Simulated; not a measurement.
## GaN and its substituted relatives

These are results of DFT PBE, scalar-relativistic, plane waves, PAW, not measurements. Settings: 420 eV cutoff, 12×12×6 k-mesh, Gaussian smearing of 0.02 eV, no spin polarisation.

Reference structure (relaxed):

```
Ga N
1.0
     3.21837    0.00000    0.00000
    -1.60919    2.78719    0.00000
     0.00000    0.00000    5.24317
Ga N
2 2
Direct
  0.66667 0.33333 0.49913
  0.33333 0.66667 0.99913
  0.66667 0.33333 0.87587
  0.33333 0.66667 0.37587
```

Each substitution replaces an element on all its sites; cell and atoms are then relaxed within the symmetry of the start. The crystals needn't be the stable forms of their compositions. Lengths are those of the primitive cell. Mesh and smearing follow each crystal's size and gap, and all runs are without spin polarisation.

Spin-orbit coupling is left out, which matters for the bands and energies of heavy elements.

**Question.** Give the relaxed structure after N→Sb.

**Answer.**
```
Ga Sb
1.0
     4.37829    0.00000    0.00000
    -2.18914    3.79171    0.00000
     0.00000    0.00000    7.22085
Ga Sb
2 2
Cartesian
  2.1891 1.2639 3.6142
  0.0000 2.5278 7.2246
  2.1891 1.2639 6.3145
  0.0000 2.5278 2.7040
```
It takes space group P6_3mc (No. 186, hexagonal). Conventional cell: a = 4.378 Å, b = 4.378 Å, c = 7.221 Å, α = 90.00°, β = 90.00°, γ = 120.00°. Ga (site symmetry 3m) has 4 Sb at 2.69 to 2.70 Å as nearest neighbours. Sb (site symmetry 3m) has 4 Ga at 2.69 to 2.70 Å as nearest neighbours.

**Question.** Give the relaxed structure after Ga→In, N→As.

**Answer.**
```
In As
1.0
     4.36531    0.00000    0.00000
    -2.18266    3.78047    0.00000
     0.00000    0.00000    7.17255
In As
2 2
Direct
  0.66667 0.33333 0.50022
  0.33333 0.66667 0.00022
  0.66667 0.33333 0.87478
  0.33333 0.66667 0.37478
```
It takes space group P6_3mc (No. 186, hexagonal). Conventional cell: a = 4.365 Å, b = 4.365 Å, c = 7.173 Å, α = 90.00°, β = 90.00°, γ = 120.00°. In (site symmetry 3m) has 4 As at 2.68 to 2.69 Å as nearest neighbours. As (site symmetry 3m) has 4 In at 2.68 to 2.69 Å as nearest neighbours.

Time and hardware: 8 of the runs behind this (inputs of 4 atoms) took 6.2 s to 2.2 min of wall time each (median 44 s), on one thread of Arm Neoverse V1. Launch command: `dft run input.yaml --threads 1 --pin off --max-ram 2560MiB --backend cpu --events-out ev --progress --plain --runs-dir out`. The hosts were shared, and the program was a development build.
